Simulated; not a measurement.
Relaxed polymorphs of Ba. These are PBEsol (plane waves to 420 eV, PAW, scalar-relativistic) values and carry that method's errors. One row is withheld; estimate it from its structure type, its coordination and the trend of the others.

```tsv
structure	coordination	E − E(first row) (eV/atom)	V (Å³/atom)
Im-3m, cI2, bcc (W type)	Ba 8 (cubic)+6	0.00	58.07
P6₃/mmc, hP2, hcp (Mg type)	Ba 12 (anticuboctahedral)	0.01	57.93
Fm-3m, cF4, fcc (Cu type)	Ba 12 (cuboctahedral)	0.02	58.30
Fd-3m, cF8, diamond type	Ba 4 (tetrahedral)+12	[?]	[?]
```

**Question.** Fill in the missing entries.

**Answer.** 
- Fd-3m, cF8, diamond type, E − E(first row) (eV/atom): 0.86
- Fd-3m, cF8, diamond type, V (Å³/atom): 50.74

The withheld cell: Fd-3m, origin choice 1 (No. 227), cF8, diamond type; a = b = c = 7.4043 Å, α = β = γ = 90.00°; Ba 8a (0.000, 0.000, 0.000). Coordination numbers (neighbours up to the widest gap in distance over summed covalent radii, below 1.35; n+m marks a second, longer set).

Each run could gain symmetry but not lose that of its start, so entries can be saddle points. From databases, or of a type measured for this composition: Im-3m, cI2, bcc (W type); P6₃/mmc, hP2, hcp (Mg type); Fm-3m, cF4, fcc (Cu type); the others are generated cells (placed on structure types, drawn at random, substituted or restacked) that were not matched to a known phase here. Static energies at zero pressure. Each cell has its own k-point mesh; energy differences are given only to the digits this allows. No spin polarisation in the result.
